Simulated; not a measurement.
A scan (energy against volume; even scaling of the relaxed cell, symmetry kept) gave these values. These are PBEsol (plane waves to 420 eV, PAW, scalar-relativistic) values and carry that method's errors.

The bulk modulus B₀ (third-order Birch-Murnaghan fit) is 229 GPa and the pressure derivative B₀′ (fit) comes out as 4.8. The equilibrium volume of the fit is 10.39 Å³/atom.

**Question.** Of these crystals, all scanned alike, which one is it?
(A) Ni (fcc, Cu type)
(B) hypothetical Ag₂S (anti-fluorite)
(C) hypothetical PbTe (zinc blende)
(D) hypothetical TeO₂ (fluorite)

**Answer.** A, Ni (fcc, Cu type). The others have, for the bulk modulus: TeO2 177 GPa, PbTe 27.3 GPa, Ag2S 82.1 GPa

Ag2S was placed on the fluorite prototype; in this space group it isn't among the measured cells at hand, so it is a hypothetical phase, unless it forms under other conditions; the measured ambient cells at hand have space group No. 14. All were relaxed with their symmetry unable to fall. At this level the bands of Ag2S touch or barely overlap. PbTe was placed on the zincblende prototype; in this space group it isn't among the measured cells at hand, so it is a hypothetical phase, unless it forms under other conditions; the measured ambient cells at hand have space group No. 225. Relaxed Ni ends ferromagnetic. Spin-orbit coupling is left out. TeO2 was placed on the fluorite prototype; in this space group it isn't among the measured cells at hand, so it is a hypothetical phase, unless it forms under other conditions; the measured ambient cells at hand have space group No. 19 or 61 or 92. The magnetic order is the one the run started from; other orders were not tried. (This holds for the magnetic or f-shell members.) On this mesh the relaxed cell isn't quite at rest: it carries a pressure of 0.2 GPa (compression positive) at the zero of the scan.

(A scan under strain: stresses follow from slopes of the energy per volume, elastic moduli from its curvatures.)
